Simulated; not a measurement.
A starting guess for ReW:

```
CELL_PARAMETERS angstrom
      3.26680     0.00000     0.00000
      0.00000     3.26680     0.00000
      0.00000     0.00000     3.26680
ATOMIC_POSITIONS crystal
  W  0.00000 0.00000 0.00000
  Re 0.50000 0.50000 0.50000
```

Problem. What pressure does DFT-r²SCAN with PAW potentials find here?

Solution. -33.9 GPa.

Problem. Cell and atoms are relaxed under the start's symmetry. What changes?

Solution. The volume shrinks by 12.0 % and the energy changes by -249 meV/atom; space group Pm-3m. Structure at the end of this first relaxation, on a coarse k-mesh:
```
CELL_PARAMETERS angstrom
      3.13063     0.00000     0.00000
      0.00000     3.13063     0.00000
      0.00000     0.00000     3.13063
ATOMIC_POSITIONS crystal
  W  0.00000 0.00000 0.00000
  Re 0.50000 0.50000 0.50000
```

The cell is a constructed one: a structure type filled with these elements; neither database checked (COD, Materials Project) lists it. Whether it is the stable phase at ambient conditions was not checked. The cell was relaxed with r²SCAN under the symmetry of its start; its stability against distortions is not shown here. No spin polarisation was allowed. Spin–orbit coupling is left out wherever it is not named.

Potentials: the later of the program's two PAW sets.
